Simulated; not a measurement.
**Question.** Each is relaxed and computed with plane-wave PAW r²SCAN. Which is the only metal?
(A) Ta5Ge3, I4/mcm (Ta on 16l, Ta on 4c, Ge on 8h, Ge on 4a)
(B) KLaGeS4, P2_1 (Pearson symbol mP14)
(C) Ta3N5, Cmcm (Pearson symbol oS32)
(D) GePdS3, C2/m (Pearson symbol mS20)

**Answer.** A, Ta5Ge3, I4/mcm (Ta on 16l, Ta on 4c, Ge on 8h, Ge on 4a). Ta5Ge3: metal; GePdS3: gap 1.49 eV (indirect); KLaGeS4: gap 2.84 eV (indirect); Ta3N5: gap 1.59 eV (indirect). Standing as an ambient phase not checked: Ta5Ge3, I4/mcm (Ta on 16l, Ta on 4c, Ge on 8h, Ge on 4a); GePdS3, C2/m (Pearson symbol mS20); KLaGeS4, P2_1 (Pearson symbol mP14); Ta3N5, Cmcm (Pearson symbol oS32). Weakly bound layers, chains or molecules computed without a dispersion correction, so cells and soft constants are ill determined: GePdS3, C2/m (Pearson symbol mS20). All cells were relaxed under the symmetry of their starts (and spin orders); stability against distortions was not tested throughout. Rows with no word on spin ran without spin polarisation. Spin–orbit coupling is left out wherever it is not named.

Potentials: the later of the program's two PAW sets.
